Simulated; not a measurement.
RbBr:
```
RbBr
1.0
    0.00000     3.33381     3.33381
    3.33381     0.00000     3.33381
    3.33381     3.33381     0.00000
Rb Br
1 1
Direct
  0.00000   0.00000   0.00000
  0.50000   0.50000   0.50000
```

Tensor components refer to the Cartesian frame of this cell.

Give the high-frequency dielectric tensor and the Born effective charge tensors of the independent atoms from DFPT, LDA in a plane-wave PAW code.


ε∞:
```
2.73  0.00  0.00
0.00  2.73  0.00
0.00  0.00  2.73
```
Z* of atom 1 (Rb), rows: field, columns: displacement, in e:
```
1.14  0.00  0.00
0.00  1.14  0.00
0.00  0.00  1.14
```
Z* of atom 2 (Br), rows: field, columns: displacement, in e:
```
-1.14   0.00   0.00
 0.00  -1.14   0.00
 0.00   0.00  -1.14
```


Space group Fm-3m (rock salt). The cell was relaxed with LDA under the symmetry of its start; phonons on a q-mesh show no instability. Scalar-relativistic: spin–orbit coupling is off unless named, which matters more the heavier the elements.

Potentials: the later of the program's two PAW sets.
